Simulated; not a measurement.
CdTe (wurtzite, P6_3mc) under volume change, PBE in a plane-wave PAW code, shape and atoms relaxed at each volume.

```csv
V (Å³/atom),E − E(relaxed) (meV/atom),P (GPa),gap on the k-mesh (eV)
33.005,38.4,4.12,0.90
34.093,[?],[?],[?]
35.181,3.8,1.15,0.71
36.269,0.0,0.00,0.62
37.357,[?],[?],[?]
38.445,12.7,-1.77,0.44
39.533,27.1,-2.45,0.36
```

Q: Complete the blanks.

A: 
- 34.093, E − E(relaxed) (meV/atom): 16.0
- 34.093, P (GPa): 2.51
- 34.093, gap on the k-mesh (eV): 0.81
- 37.357, E − E(relaxed) (meV/atom): 3.4
- 37.357, P (GPa): -0.96
- 37.357, gap on the k-mesh (eV): 0.53

Q: What does a third-order Birch–Murnaghan fit give for V₀, B₀ and B′?

A: V₀ = 36.27 Å³/atom, B₀ = 34.9 GPa, B′ = 4.7.

Q: How does the gap respond to pressure near equilibrium?

A: dE_g/d ln V ≈ -3.0 eV, so dE_g/dP = −(dE_g/d ln V)/B₀ ≈ 86 meV/GPa (for the gap sampled on this mesh).

The workflow started from a Materials Project entry (that database holds measured and hypothetical structures alike); the Crystallography Open Database copy checked does not list it. It is not the phase usual at ambient conditions (space group No. 216). Symmetry was held in the PBE relaxation; its stability against distortions is not shown here. Spin–orbit coupling is left out wherever it is not named.

Potentials: the later of the program's two PAW sets.
